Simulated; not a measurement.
A starting guess for TiAl3:

```
CELL_PARAMETERS angstrom
     -1.92685     1.92685     4.29195
      1.92685    -1.92685     4.29195
      1.92685     1.92685    -4.29195
ATOMIC_POSITIONS crystal
  Al 0.50000 0.50000 0.00000
  Al 0.75000 0.25000 0.50000
  Al 0.25000 0.75000 0.50000
  Ti 0.00000 0.00000 0.00000
```

Question: What pressure does the unnamed program at the PBEsol level (PAW) find here?

Answer: -2.5 GPa.

Question: Cell and atoms are relaxed under the start's symmetry. What changes?

Answer: The volume shrinks by 2.3 % and the energy changes by -3 meV/atom; space group I4/mmm. Structure at the end of this first relaxation, on a 12×12×12 k-mesh:
```
CELL_PARAMETERS angstrom
     -1.90819     1.90819     4.27557
      1.90819    -1.90819     4.27557
      1.90819     1.90819    -4.27557
ATOMIC_POSITIONS crystal
  Al 0.50000 0.50000 0.00000
  Al 0.75000 0.25000 0.50000
  Al 0.25000 0.75000 0.50000
  Ti 0.00000 0.00000 0.00000
```

Symmetry was held in the PBEsol relaxation. No spin polarisation was allowed.

Potentials: the later of the program's two PAW sets.
